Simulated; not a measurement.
Data:

Relaxed HgSe (zinc blende):

```xyz
2
Lattice="0.0000 3.0917 3.0917 3.0917 0.0000 3.0917 3.0917 3.0917 0.0000" Properties=species:S:1:pos:R:3 pbc="T T T"
Se     1.5459     1.5459     1.5459
Hg     0.0000     0.0000     0.0000
```

In each cell atom 2 (Hg, nearest neighbour Se at 2.678 Å; its periodic images, 4.4 Å or more away, move with it) moves by s·(1.000, 0.000, 0.000) (along Cartesian x), the rest being held.

Method: r2SCAN (plane waves to 500 eV, PAW, scalar-relativistic). k mesh 8×8×8 (Γ-centred), Fermi-Dirac smearing 0.05 eV. The energy includes the smearing's −TS. With partly filled bands, energies and forces of such displacements shift with the k mesh and the smearing. At this level the bands of HgSe touch or barely overlap. HgSe was relaxed with its symmetry unable to fall. Spin-orbit coupling is left out, though Hg is heavy. The zero of ΔE is the undisplaced structure.

The scan covers s from -0.270 to 0.270 Å in 11 points.

### Question
Is the energy the same for equal positive and negative displacements?

### Answer
Even: the same for both signs. With its periodic images moving along, the atom's site symmetry in this cell is -43m.

### Question
What is the force constant k = d²E/ds² of this move at s = 0?

### Answer
2.79 eV/Å².

### Question
With two atoms in the cell this is the zone-centre optical mode. What wavenumber follows?

### Answer
116 cm⁻¹.

(For displaced atoms, the force is minus the slope of the energy, and its curvature is a force constant, which sets phonon frequencies.)
